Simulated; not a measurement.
CaO (rock salt, space group No. 225) at seven volumes, PBE (plane waves, PAW), scaled uniformly. One row is withheld.

```
V (Å³/atom)  P (GPa)  gap on the k-mesh (eV)
-----------  -------  ----------------------
12.824         12.19                    3.62
13.247          7.45                    3.64
13.669          3.42                    3.65
14.092         -0.01                    3.66
14.515         -2.93                    3.66
14.938         -5.42                    3.66
15.360             ?                       ?
```

Question: Fit the shown pressures and predict the withheld one.

Answer: P = (3/2)B₀(x^(7/2) − x^(5/2))[1 + (3/4)(B′ − 4)(x − 1)] with x = (V₀/V)^(2/3). Least squares on the six rows gives V₀ = 14.091 Å³/atom, B₀ = 105 GPa, B′ = 4.35. At V = 15.360, x = 0.9441 and P = -7.51 GPa. The run itself gave -7.54 GPa.

Question: Do the same for the gap.

Answer: A parabola in y = ln(V/V₀) gives E_g = 3.66 + (0.2)y + (-3)y² eV; at y = 0.0862 that is 3.65 eV. The run gave 3.66 eV.

Space group Fm-3m (rock salt). The cell was relaxed with PBE under the symmetry of its start.

Potentials: the earlier of the program's two PAW sets.
